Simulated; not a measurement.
BN (space group P6_3/mmc)

```
CELL_PARAMETERS angstrom
      2.51214     0.00000     0.00000
     -1.25607     2.17558     0.00000
      0.00000     0.00000     8.49576
ATOMIC_POSITIONS crystal
  B  0.33333 0.66667 0.25000
  B  0.66667 0.33333 0.75000
  N  0.33333 0.66667 0.75000
  N  0.66667 0.33333 0.25000
```

E(V) scan at fixed shape, V₀ the volume above. Symmetry pins the atoms to their sites. This is layered, hexagonal BN. PBE without a dispersion correction hardly binds its layers, so c is far longer here than in the real crystal, and the stress along c under compression is far too small.

Level of theory: PBE (plane waves to 420 eV, PAW, scalar-relativistic). k mesh 15×15×4 (Γ-centred), Fermi-Dirac smearing 0.05 eV. Stress and pressure are positive under compression. BN was relaxed with its symmetry unable to fall. The relaxation of BN began in Pnma and ended in this group.

At one point of the scan the stress tensor (GPa) is:

```
   26.9      0.0      0.0
    0.0     26.9      0.0
    0.0      0.0      0.1
```

### Question
Which point is it?
(A) V/V₀ = 0.920
(B) V/V₀ = 0.960
(C) V/V₀ = 0.940
(D) V/V₀ = 0.980

### Answer
A, V/V₀ = 0.920

(Under strain, the slope of the energy per volume gives the stress and its curvature an elastic modulus.)
